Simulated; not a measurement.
**Structure optimisation: niobium, fcc**

Level of theory: DFT, BLYP, plane waves (420 eV) with PAW, scalar-relativistic. The PAW files were generated under PBE, with cores re-solved for the functional.

k-point mesh 13×13×13, Fermi-Dirac smearing 0.1 eV, no spin polarisation. Cell and atoms relax.

Starting structure:

```cif
data_structure
_symmetry_space_group_name_H-M 'P 1'
_symmetry_Int_Tables_number 1
_cell_length_a 2.9403
_cell_length_b 2.9403
_cell_length_c 2.9403
_cell_angle_alpha 60.000
_cell_angle_beta 60.000
_cell_angle_gamma 60.000
_cell_volume 17.98
loop_
_atom_site_label
_atom_site_type_symbol
_atom_site_fract_x
_atom_site_fract_y
_atom_site_fract_z
_atom_site_occupancy
Nb1 Nb 0.00000 0.00000 0.00000 1
```

The pressure at the start is 14.3 GPa. By how much does the volume change?

From 17.98 to 19.50 Å³ per atom, 8.5 %. 

How much energy does the relaxation gain?

63.8 meV per atom.

Path of the relaxation (the plane waves are chosen anew near the end, which can shift the energy a little):

| step | E − E(final) (meV/atom) | V (Å³/atom) | P (GPa) | max force (eV/Å) |
| --- | --- | --- | --- | --- |
| 0 | 63.78 | 17.975 | 14.30 | 0.000 |
| 1 | 34.03 | 20.734 | -8.28 | 0.000 |
| 2 | 0.70 | 19.629 | -1.01 | 0.000 |
| 3 | 0.26 | 19.502 | -0.04 | 0.000 |
| 4 | 0.00 | 19.502 | -0.03 | 0.000 |

Cost: the BLYP relaxation behind this needed 3.1 s on 2 threads (processor not recorded). The program was a development build.
